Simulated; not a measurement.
# How far is this InAs2 from the hull?

The calculation used DFT PBE, scalar-relativistic, plane waves, PAW. All cells share a 420 eV cutoff and Γ-centred k meshes spaced at most about 0.3 Å⁻¹ (about 0.25 or finer for metals, 2π included). No spin polarisation.

Formation energies are uncorrected and refer to the elements' standard structures at the same level.

These are static total energies at zero pressure. The reference form of As is held partly by dispersion forces, which this level lacks.

The competitors are the elements and 2 reference phases of this chemical system (from databases or known types: In3As, InAs), relaxed at the same level; other known phases may be missing.

The candidate was reached from: PdPb2 type (I4/mcm).

```yaml
crystal:
  lattice:
    - [-2.94736, 2.94736, 3.92672]
    - [2.94736, -2.94736, 3.92672]
    - [2.94736, 2.94736, -3.92672]
  atoms:
    - { symbol: In, position: [0.25000, 0.25000, 0.00000] }
    - { symbol: In, position: [0.75000, 0.75000, 0.00000] }
    - { symbol: As, position: [0.65042, 0.15042, 0.80085] }
    - { symbol: As, position: [0.15042, 0.34958, 0.50000] }
    - { symbol: As, position: [0.34958, 0.84958, 0.19915] }
    - { symbol: As, position: [0.84958, 0.65042, 0.50000] }
```

Problem. Into what would it decompose?

Solution. Its formation energy is 0.127 eV/atom. The lowest competing mixture at this composition is this:

```tsv
phase	space group	source	share of atoms	ΔE_f (eV/atom)
As	-	element	0.3333	-0.0005
InAs	F-43m (No. 216)	Materials Project	0.6667	-0.244
```

The lowest database cell of As (-0.0005) lies slightly below the reference, hence the non-zero entry.

The mixture lies at -0.163 eV/atom, and the candidate lies 0.29 eV/atom above it. The candidate matches no cell in the subsets of the Crystallography Open Database and the Materials Project at hand. A phase this far over the hull is unlikely to be made. It holds As–As pairs (shortest 2.51 Å).
